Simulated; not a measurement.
The relaxed structure here is a generated cell of Ga2O3: the first start was made by a random draw of sites in a space group, and the end was not matched to a known phase here, so it may be hypothetical. Known forms of Ga2O3 include space group No. 12, 167.

The end point of a relaxation of Ga₂O₃. Space group P4/mmm (No. 123). All values below come from r2SCAN (plane waves to 500 eV, PAW, scalar-relativistic).

```cif
data_Ga2O3
_chemical_formula_sum 'Ga2 O3'
_space_group_name_H-M_alt 'P 1'
_space_group_IT_number 1
_cell_length_a 3.87275
_cell_length_b 3.87275
_cell_length_c 5.26792
_cell_angle_alpha 90.000
_cell_angle_beta 90.000
_cell_angle_gamma 90.000
loop_
_space_group_symop_operation_xyz
  'x, y, z'
loop_
_atom_site_label
_atom_site_type_symbol
_atom_site_fract_x
_atom_site_fract_y
_atom_site_fract_z
_atom_site_occupancy
Ga1 Ga 0.50000 0.50000 0.50000 1
Ga2 Ga 0.50000 0.50000 0.00000 1
O1 O 0.00000 0.00000 0.00000 1
O2 O 0.50000 0.00000 0.00000 1
O3 O 0.00000 0.50000 0.00000 1
```

| Property | Result |
|---|---|
| Volume per atom | 15.80 Å³ |
| Band gap | zero (metallic) |
| Density of states at the Fermi level | about 0.62 states/eV/atom (0.05 eV Fermi–Dirac broadening, 12×12×9 k-mesh) |
| Shortest distances | Ga–O 1.94 Å; O–O 1.94 Å; Ga–Ga 2.63 Å |
| k-mesh | 12×12×9 |

Band energies at high-symmetry points (eV from the Fermi level; labels of this space group; no spin-orbit coupling), from −5 eV up to 3.4 eV:

| point | energies |
|---|---|
| Γ | -4.82 -4.82 -3.04 -1.39 0.90 1.08 2.74 2.74 |
| X | -4.62 -4.61 -4.47 -2.56 -1.65 -1.41 -0.44 0.32 2.77 |
| M | -4.18 -3.58 -3.58 -2.73 -2.64 -2.36 -2.23 -1.93 -1.93 -1.09 0.45 0.45 |
| Z | -4.81 -4.81 -3.90 -3.08 -2.53 -1.06 2.75 2.75 3.41 3.41 |
| R | -4.79 -2.93 -2.51 -1.73 -1.44 0.49 0.56 2.77 |
| A | -3.85 -3.85 -2.73 -2.72 -2.36 -2.22 -1.91 -1.91 1.27 1.27 1.60 |

These values were computed without spin polarisation, so they don't show whether this cell would carry magnetic moments.

The run could not lower the symmetry of its start; a shaken copy of this end point relaxes with r2SCAN to P1 (No. 1), 1.23 eV/atom lower.
